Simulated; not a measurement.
Values for one crystal, relaxed and computed with PBEsol (plane waves, PAW); other levels are named.

- Volume per atom: 35.32 Å³
- Electronic character: metallic (no gap)
- Gap with spin–orbit coupling: none (metallic)
- Highest zone-centre frequency: 5.64 THz
- Mechanical stability: unstable (C has a negative eigenvalue)
- Zone-centre stability: no imaginary mode at Γ
- Bulk modulus (Birch–Murnaghan fit): 54.3 GPa

Pick the material that matches.
(A) Bi, diamond
(B) V, diamond
(C) Rh, diamond
(D) La, diamond

D, La, diamond

Space group Fd-3m (diamond). The start of the workflow was typed in or built on a structure type; neither database checked (COD, Materials Project) lists it. It is not the phase usual at ambient conditions (space group No. 194). Symmetry was held in the PBEsol relaxation. The volume moved by -40 % from the start of the relaxation. As this level gives no gap, phonon frequencies hold no LO–TO term and depend on the k-mesh and smearing (Fermi–Dirac, 0.1 eV here). Scalar-relativistic: spin–orbit coupling is off unless named, which matters more the heavier the elements.

Potentials: the earlier of the program's two PAW sets. The files were generated under PBE; for other functionals the program regenerates the frozen cores, and for LDA and PBEsol the local potential too.
